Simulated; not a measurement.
The relaxed structure here is a generated cell of ZrGe: the first start was made by placing the elements on the sites of a structure type, and the end was not matched to a known phase here, so it may be hypothetical.

One stationary structure of ZrGe. Calculation: r2SCAN (plane waves to 500 eV, PAW, scalar-relativistic).

```
CELL_PARAMETERS angstrom
      3.81393     0.00000     0.00000
     -1.90696     3.30296     0.00000
      0.00000     0.00000    13.29421
ATOMIC_POSITIONS crystal
  Zr 0.33333 0.66667 0.12040
  Zr 0.66667 0.33333 0.62040
  Zr 0.66667 0.33333 0.87960
  Zr 0.33333 0.66667 0.37960
  Ge 0.00000 0.00000 0.00000
  Ge 0.00000 0.00000 0.50000
  Ge 0.33333 0.66667 0.75000
  Ge 0.66667 0.33333 0.25000
```

Task: Find the space group and the Wyckoff positions (tolerance 0.01 Å).

Result: Space group P6₃/mmc (No. 194); a = 3.8139 Å, b = 3.8139 Å, c = 13.2942 Å, α = 90.00°, β = 90.00°, γ = 120.00°

```tsv
atom	site	symmetry	x	y	z
Zr	4f	3m.	0.3333	0.6667	0.1204
Ge	2a	-3m.	0.0000	0.0000	0.0000
Ge	2d	-6m2	0.6667	0.3333	0.2500
```

This is the AFLOW prototype AB_hP8_194_ad_f (B_i, as in TiAs).

Task: Give the shortest distances between elements (the closest pairs, up to four, under 3.6 Å).

Result: Ge–Zr 2.72 Å; Zr–Zr 3.45 Å.

The volume per atom is 20.93 Å³ and the band gap is zero (metallic). The density of states at the Fermi level comes out as about 0.20 states/eV/atom (0.05 eV Fermi–Dirac broadening, 14×14×4 k-mesh).

No spin polarisation in the result.

The run could not lose the symmetry of its start; a randomly shaken copy of 8 atoms returns to this structure.
